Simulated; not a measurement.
**Mo in Pm-3m**

Space group Pm-3m (No. 221); a = b = c = 2.575 Å, α = β = γ = 90.00°

```csv
atom,site,symmetry,x,y,z
Mo,1a,m-3m,0.0000,0.0000,0.0000
```

**Question.** How many optical modes are there at Γ, of which symmetry, and which show in IR and Raman spectra?

**Answer.** Point group m-3m, 1 atom in the primitive cell, 3 modes. Γ = T1u. Acoustic: T1u. IR active: none. Raman active: none. Silent: none. (Labels as in phonopy's character tables, standard setting.)

Relaxed structure: PBEsol, not spin-polarised, no dispersion term. This is a model phase: the elements were set into a structure type, and it need not exist. Worked out with spglib and pymatgen to 0.01 Å.
